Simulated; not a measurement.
Cs₂KCoF₆:
```
Cs2KCoF6
1.0
    0.00000     4.43625     4.43625
    4.43625     0.00000     4.43625
    4.43625     4.43625     0.00000
K Cs Co F
1 2 1 6
Cartesian
  4.43625   4.43625   4.43625
  2.21812   2.21812   2.21812
  6.65437   6.65437   6.65437
  0.00000   0.00000   0.00000
  4.43625   1.85442   4.43625
  4.43625   7.01808   4.43625
  7.01808   4.43625   4.43625
  1.85442   4.43625   4.43625
  4.43625   4.43625   1.85442
  4.43625   4.43625   7.01808
```

Relaxed with r²SCAN. Special points in fractions of this cell's reciprocal vectors: Γ (0.000, 0.000, 0.000); X (0.500, 0.000, 0.500); U (0.625, 0.250, 0.625); K (0.375, 0.375, 0.750); L (0.500, 0.500, 0.500); W (0.500, 0.250, 0.750).

**Question.** List the band energies nearest the valence-band maximum at these points for plane-wave PAW r²SCAN with spin–orbit coupling, with Co³⁺ held non-magnetic (low spin).

**Answer.** In eV from the valence-band maximum; about four levels below and three above (degenerate sets whole), none deeper than 8.9 eV; points with the same levels are listed once.

```json
[
 {"k": "Γ", "below": "-0.08 -0.08 -0.08 -0.08 0.00 0.00", "above": "2.69 2.69 2.69 2.69"},
 {"k": "X", "below": "-0.09 -0.09 0.00 0.00", "above": "2.59 2.59 2.70 2.70"},
 {"k": "U", "below": "-0.11 -0.11 -0.01 -0.01", "above": "2.63 2.63 2.73 2.73"},
 {"k": "L", "below": "-0.09 -0.09 0.00 0.00", "above": "2.77 2.77 2.77 2.77"},
 {"k": "W", "below": "-0.12 -0.12 -0.01 -0.01", "above": "2.62 2.62 2.74 2.74"}
]
```

Space group Fm-3m. The first step of the workflow began from a Materials Project structure, measured or hypothetical; the Crystallography Open Database copy checked does not list it. Whether it is the stable phase at ambient conditions was not checked. The r²SCAN relaxation kept the symmetry of its start; its stability against distortions is not shown here. No spin polarisation was allowed, so Co³⁺ (d⁶) is in its closed-shell low-spin state. The CoF₆³⁻ ion is known to be high-spin, so these levels and the gap aren't those of the real magnetic ground state. No Hubbard U is applied.

Potentials: the later of the program's two PAW sets.
